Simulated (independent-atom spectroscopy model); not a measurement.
Model calculation of the refractive index n = 1 − δ + i β from Henke atomic scattering factors, independent atoms; the tables cover 30 eV to 30 keV.

The intended calculation: Ti₃SnC₂, density 5.963 g/cm³, photon energy 1253.6 eV.

Question: This was typed. What does the program do?

```yaml
formula: Ti3SnC2
density: -5.963   # g/cm3
photon_energy: 1253.6   # eV
```

Answer: It refuses the input: density must be positive. The density has a minus sign. The sound input gives δ = 6.629e-04 and β = 1.780e-04.
